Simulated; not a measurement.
Problem. Free-standing sheets of Te, β-tellurene-type layer and PtS2, 1T layer are relaxed with plane-wave PAW PBE. Aligned at the vacuum level, what band offsets and what type of junction result?

Solution. Te: VBM -4.84, CBM -3.57 eV; PtS2: VBM -6.36, CBM -4.60 eV. Valence offset 1.52 eV (Te higher), conduction offset 1.03 eV (PtS2 lower): type II (staggered).

Natural alignment of Kohn–Sham levels: no interface dipole, strain or quasiparticle shift.

All cells were relaxed under the symmetry of their starts (and spin orders); stability against distortions was not tested throughout. Rows with no word on spin ran without spin polarisation. Spin–orbit coupling is left out wherever it is not named. Constructed layers (a layer type filled with these elements): Te, β-tellurene-type layer.

Potentials: the later of the program's two PAW sets.

Edges and masses are those of Kohn–Sham bands, whose gap is no quasiparticle gap.
